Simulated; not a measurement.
AlIr:
```cif
data_AlIr
_chemical_formula_sum 'Ir1 Al1'
_space_group_name_H-M_alt 'P 1'
_space_group_IT_number 1
_cell_length_a 3.54030
_cell_length_b 3.54030
_cell_length_c 3.54030
_cell_angle_alpha 60.000
_cell_angle_beta 60.000
_cell_angle_gamma 60.000
loop_
_space_group_symop_operation_xyz
  'x, y, z'
loop_
_atom_site_label
_atom_site_type_symbol
_atom_site_fract_x
_atom_site_fract_y
_atom_site_fract_z
_atom_site_occupancy
Ir1 Ir 0.00000 0.00000 0.00000 1
Al1 Al 0.50000 0.50000 0.50000 1
```

Plane-wave PAW r²SCAN gives no gap without spin–orbit coupling.

Q: What happens when spin–orbit coupling is switched on?

A: A gap of about 0.14 eV opens (the smaller of those on the k-mesh and on the standard path; no search for the edges was made).

Space group Fm-3m (rock salt). The start of the workflow was typed in or built on a structure type; neither database checked (COD, Materials Project) lists it. Its standing as an ambient phase is unchecked. The r²SCAN relaxation kept the symmetry of its start. At this level the phase is mechanically unstable. The run is not spin-polarised.

Potentials: the earlier of the program's two PAW sets. The files were generated under PBE; for other functionals the program regenerates the frozen cores, and for LDA and PBEsol the local potential too.
